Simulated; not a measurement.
An input:

Input:
```yaml
crystal:
  lattice:
    - [6.3773992265, 0.0, 0.0]
    - [0.0, 6.8639647689, 0.0]
    - [0.0, 0.0, 4.3762846502]
  atoms:
    - { symbol: Y, position: [0.6311045991, 0.75, 0.9380131291] }
    - { symbol: Y, position: [0.3688954009, 0.25, 0.0619868709] }
    - { symbol: Y, position: [0.8688954009, 0.25, 0.4380131291] }
    - { symbol: Y, position: [0.1311045991, 0.75, 0.5619868709] }
    - { symbol: F, position: [0.1652839422, 0.4368212836, 0.3796297271] }
    - { symbol: F, position: [0.8347160578, 0.5631787164, 0.6203702729] }
    - { symbol: F, position: [0.3347160578, 0.5631787164, 0.8796297271] }
    - { symbol: F, position: [0.6652839422, 0.4368212836, 0.1203702729] }
    - { symbol: F, position: [0.6652839422, 0.0631787164, 0.1203702729] }
    - { symbol: F, position: [0.3347160578, 0.9368212836, 0.8796297271] }
    - { symbol: F, position: [0.8347160578, 0.9368212836, 0.6203702729] }
    - { symbol: F, position: [0.1652839422, 0.0631787164, 0.3796297271] }
    - { symbol: F, position: [0.5225877892, 0.25, 0.5881580774] }
    - { symbol: F, position: [0.4774122108, 0.75, 0.4118419226] }
    - { symbol: F, position: [0.9774122108, 0.75, 0.0881580774] }
    - { symbol: F, position: [0.0225877892, 0.25, 0.9118419226] }
kpoints:
  mp_grid: { grid: [4, 4, 6] }
hamiltonian:
  xc: r2scan
  pseudopotentials: { paw: { folder: ./paw }, kind: paw }
scf:
  occupations: { method: fixed }
output:
  optics: { e_range: [0.0, 15.0], de: 0.05, sigma: 0.1, bands: { spectra_wanted_up_to: 12 eV } }
```

Question: How many symmetry operations and irreducible k-points will the run report?

Answer: 8 operations, 36 of 96 k-points.

Question: With a cutoff of 500 eV, how many plane waves at Γ?

Answer: 4853.

It took around 19 core-minutes (rough) on shared server cores.

Space group Pnma. The first step of the workflow began from a Materials Project structure, measured or hypothetical; the Crystallography Open Database files this formula in space group No. 62, but the cells were not matched. Its standing as an ambient phase is unchecked. The r²SCAN relaxation kept the symmetry of its start; whether a distortion lowers the energy is not shown. No spin polarisation was allowed. Spin–orbit coupling is left out wherever it is not named.

Potentials: the earlier of the program's two PAW sets. The files were generated under PBE; for other functionals the program regenerates the frozen cores, and for LDA and PBEsol the local potential too.

The program is a plane-wave DFT code.
